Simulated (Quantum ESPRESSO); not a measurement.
MgZrF$_{6}$, space group Fm-3m (No. 225):

```
MgZrF6
1.0
    0.00000     3.98801     3.98801
    3.98801     0.00000     3.98801
    3.98801     3.98801     0.00000
Mg Zr F
1 1 6
Direct
  0.50000   0.50000   0.50000
  0.00000   0.00000   0.00000
  0.74762   0.25238   0.25238
  0.25238   0.74762   0.74762
  0.25238   0.74762   0.25238
  0.74762   0.25238   0.74762
  0.25238   0.25238   0.74762
  0.74762   0.74762   0.25238
```
The cell comes from the Materials Project (a computed structure). It is MgZrF6 in Fm-3m; whether this form has been observed was not checked. Stability against distortions was not tested. Forces on the atoms reach 0.17 eV/Å at this level. The run has no spin polarisation.

```json
[
 {"site": "Mg", "Wyckoff letter": "b", "site symmetry": "m-3m"},
 {"site": "Zr", "Wyckoff letter": "a", "site symmetry": "m-3m"},
 {"site": "F", "Wyckoff letter": "e", "site symmetry": "4mm"}
]
```

Cores are frozen. Against all-electron runs on small test molecules, this scheme's |Vzz| missed by −6 to +4 % (−29 % in KF) on F.

Task: Where does symmetry force the field gradient to vanish or to be axial, and what does PBE PAW (JTH datasets; density from pw.x of a modified build of Quantum ESPRESSO, gradients reconstructed from it by a script) give?

Result: 
```tsv
site	by symmetry	Vzz (a.u.)	η_Q
Mg	vanishes (cubic site)	0	–
Zr	vanishes (cubic site)	0	–
F	axial, η = 0 (an axis of order 3 or more)	0.566	0.00
```
